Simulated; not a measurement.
Problem. Each is relaxed and computed with plane-wave PAW r²SCAN. Which is the only one with a gap?
A) Si2W, fluorite or antifluorite type
B) Ge2W, P6/mmm (W on 1a, Ge on 2d)
C) BaCd2Ge2, I4/mmm (Ge on 4e, Cd on 4d, Ba on 2a)
D) CdWO4, P2/c (Cd on 2f, W on 2e, O on 4g, O on 4g)

Solution. D, CdWO4, P2/c (Cd on 2f, W on 2e, O on 4g, O on 4g). CdWO4: gap 3.40 eV (indirect); BaCd2Ge2: metal; Si2W: metal; Ge2W: metal. Constructed cells (a structure type filled with these elements, in neither database checked): Si2W, fluorite or antifluorite type; Ge2W, P6/mmm (W on 1a, Ge on 2d). Not the usual ambient phase: Si2W, fluorite or antifluorite type. Standing as an ambient phase not checked: CdWO4, P2/c (Cd on 2f, W on 2e, O on 4g, O on 4g); BaCd2Ge2, I4/mmm (Ge on 4e, Cd on 4d, Ba on 2a). Unstable at this level: Si2W, fluorite or antifluorite type. All cells were relaxed under the symmetry of their starts (and spin orders); stability against distortions was not tested throughout. Rows with no word on spin ran without spin polarisation. Scalar-relativistic: spin–orbit coupling is off unless named, which matters more the heavier the elements.

Potentials: the later of the program's two PAW sets.
